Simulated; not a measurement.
Relaxed-ion elastic tensor of Ru (fcc (Cu type), Fm-3m) in GPa (Voigt order), PBEsol (plane waves, PAW); density 12.55 g/cm³, 13.38 Å³ per atom.

```
522  251  251  0.0  0.0  0.0
251  522  251  0.0  0.0  0.0
251  251  522  0.0  0.0  0.0
0.0  0.0  0.0  272  0.0  0.0
0.0  0.0  0.0  0.0  272  0.0
0.0  0.0  0.0  0.0  0.0  272
```

Task: Is the crystal mechanically stable?

Result: Yes: the smallest eigenvalue of C is 271 GPa.

Task: Work out the Voigt, Reuss and Hill averages.

Result: K_V = 341, K_R = 341, K_H = 341; G_V = 217, G_R = 194, G_H = 206 GPa.

Task: Give Young's modulus, Poisson's ratio, Pugh's ratio and the universal anisotropy index.

Result: E = 9KG/(3K + G) = 514 GPa; ν = 0.25; K/G = 1.66 (near the Pugh limit of 1.75, no verdict); A_U = 5G_V/G_R + K_V/K_R − 6 = 0.60.

Task: Estimate the sound speeds and the Debye temperature.

Result: v_l = √((K + 4G/3)/ρ) = 7000 m/s, v_t = √(G/ρ) = 4050 m/s, mean 4490 m/s; Θ = (h/k)(3n/4πV)^(1/3) v_m = 564 K.

Task: Give the Zener ratio and Young's modulus along [100], [110] and [111].

Result: A = 2C44/(C11 − C12) = 2.00; 1/E = S11 − 2(S11 − S12 − S44/2)Γ with Γ = 0, 1/4, 1/3 gives 359, 537, 644 GPa.

Task: Solve the Christoffel equation for the three sound speeds along [100], [110], [111].

Result: Eigenvalues of C_ijkl n_j n_l equal ρv². In km/s, slowest first: [100] 4.65, 4.65, 6.45; [110] 3.29, 4.65, 7.24; [111] 3.80, 3.80, 7.49.

The workflow started from an entry of the Crystallography Open Database (COD), which files this formula under 2 space groups. It is not the phase usual at ambient conditions (space group No. 194). The cell was relaxed with PBEsol under the symmetry of its start; whether a distortion lowers the energy is not shown. No spin polarisation was allowed. As this level gives no gap, shear constants depend on the k-mesh and smearing (Fermi–Dirac, 0.1 eV here). On the denser mesh and wider smearing of the elastic run this cell carries a stress of 0.3 GPa.

Potentials: the later of the program's two PAW sets.
